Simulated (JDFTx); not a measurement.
surface: LiTl(100), Li outermost, slab composition Li3Tl2
bulk: LiTl, Pm-3m, lattice of mp-934 (not re-optimised)
slab: 5 atoms in 5 planes, 1x1, 6.9 Å between the outermost planes
in-plane cell: 3.440 × 3.440 Å, 11.83 Å²
cell height: 22.9 Å
sampling: 6×6×1 k mesh, Fermi smearing 0.01 Ha, no spin polarisation

Whether this polymorph is the ambient one wasn't checked.

Computed with JDFTx (a modified build): PBE, GBRV ultrasoft potentials, plane waves to 20/100 Ha. Vacuum. The outer atoms relax from bulk positions, keeping the cell's symmetry; the lattice is not PBE's own optimum in this code, and that strain can shift the moves by a few hundredths of an ångström. Input:

```
lattice \
  6.5002421290 0.0000000000 0.0000000000 \
  0.0000000000 6.5002421290 0.0000000000 \
  0.0000000000 0.0000000000 43.2747282539
coords-type Lattice
ion Li 0.0000000000 0.0000000000 -0.1502087340 1
ion Li 0.0000000000 0.0000000000 0.0000000000 0
ion Li 0.0000000000 0.0000000000 0.1502087340 1
ion Tl 0.5000000000 0.5000000000 -0.0751043670 0
ion Tl 0.5000000000 0.5000000000 0.0751043670 0
ion-species pseudo/li_pbe_v1.4.upf
ion-species pseudo/tl_pbe_v1.2.upf
elec-cutoff 20 100
elec-ex-corr gga-PBE
coulomb-interaction Slab 001
coulomb-truncation-embed 0 0 0
kpoint-folding 6 6 1
elec-smearing Fermi 0.01
lcao-params 10
elec-n-bands 28
electronic-scf nIterations 100 energyDiffThreshold 1e-07
ionic-minimize nIterations 10 energyDiffThreshold 1e-5 knormThreshold 4e-4
dump-name vac.$VAR
dump End State Ecomponents EigStats BandEigs Forces ElecDensity IonicPositions Fillings Kpoints Dtot
```

**Question.** How far do the free atoms of the upper face move along the normal, and how much energy is released?

**Answer.** Li (atom 3) -0.18 Å (positive: outward). The free energy falls by 0.033 eV per cell, 22 mJ/m².
